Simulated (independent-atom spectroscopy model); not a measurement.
Neutron scattering length density of Y₂S₃

Material: Y₂S₃, density 3.805 g/cm³ (from a DFT-relaxed cell). Computed from tabulated neutron scattering lengths and cross sections; absorption goes as the wavelength, and magnetic scattering is left out.

Wavelength 4 Å.

| Property | Result |
| --- | --- |
| Scattering length density | 2.01 × 10⁻⁶ Å⁻² |
| Critical q | 0.0101 Å⁻¹ |
| Absorption coefficient | 0.0772 cm⁻¹ |
| Incoherent coefficient | 0.00268 cm⁻¹ |
| N × coherent cross section (no crystal structure) | 0.152 cm⁻¹ |
| 1/e length, absorption and incoherent | 125 mm |
| X-ray scattering length density at Cu Kα (rₑNΣf₁, Henke) | 29.8 × 10⁻⁶ Å⁻² |
